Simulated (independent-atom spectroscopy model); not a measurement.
k-ratios are calculated against notional pure-element standards by Monte Carlo with 8000 tracks; absorption is included, secondary fluorescence is not, and H to Be give no line.

Question: At 5 keV and take-off angle 52.5° a compound of density 3.038 g/cm³ gives the k-ratios Rb Lα 0.394, Mo Lα 0.213, S Kα 0.384. It holds only these elements. What is its simplest formula?

Answer: The composition follows by iterating the matrix correction: Rb₂MoS₄, with mass fractions Rb 43.3 %, Mo 24.3 %, S 32.5 %. The matrix corrections, mass fraction over k-ratio, are Rb 1.10, Mo 1.14, S 0.85; the escaping fractions of the generated X-rays are Rb 0.97, Mo 0.96, S 0.96.

Run: 0.15 s of CPU time on 1 thread of Intel(R) Xeon(R) Processor @ 2.60GHz (shared host), peak memory 0.87 GiB. The time includes the standards where they had not yet been cached.
